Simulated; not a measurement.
Os:
```yaml
crystal:
  lattice:
    - [2.72856, 0.00000, 0.00000]
    - [-1.36428, 2.36300, 0.00000]
    - [0.00000, 0.00000, 4.30955]
  atoms:
    - { symbol: Os, position: [0.33333, 0.66667, 0.25000] }
    - { symbol: Os, position: [0.66667, 0.33333, 0.75000] }
```

Relaxed with PBEsol. Special points in fractions of this cell's reciprocal vectors: Γ (0.000, 0.000, 0.000); M (0.500, 0.000, 0.000); K (0.333, 0.333, 0.000); A (0.000, 0.000, 0.500); L (0.500, 0.000, 0.500); H (0.333, 0.333, 0.500).

### Question
List the band energies nearest the Fermi level at these points for plane-wave PAW PBEsol.

### Answer
In eV from the Fermi level; about four levels below and three above (degenerate sets whole), none deeper than 8.9 eV; … stands for higher levels left out; points with the same levels are listed once.

| k | below | above |
|---|---|---|
| Γ | -2.30 -2.30 -1.63 -1.63 -0.05 | … |
| M | -3.65 -3.00 -2.65 -1.95 | 2.03 2.60 2.74 |
| K | -4.73 -3.53 -3.53 -1.41 | 1.46 1.46 2.06 |
| A | -3.35 -3.35 -3.35 -3.35 | … |
| L | -1.28 -1.28 -0.24 -0.24 | 2.37 2.37 … |
| H | -3.53 -3.53 -1.44 -1.44 | 1.60 1.60 … |

Space group P6_3/mmc (hcp (Mg type)). Symmetry was held in the PBEsol relaxation. The run is not spin-polarised. Spin–orbit coupling is left out wherever it is not named.

Potentials: the earlier of the program's two PAW sets. The files were generated under PBE; for other functionals the program regenerates the frozen cores, and for LDA and PBEsol the local potential too.
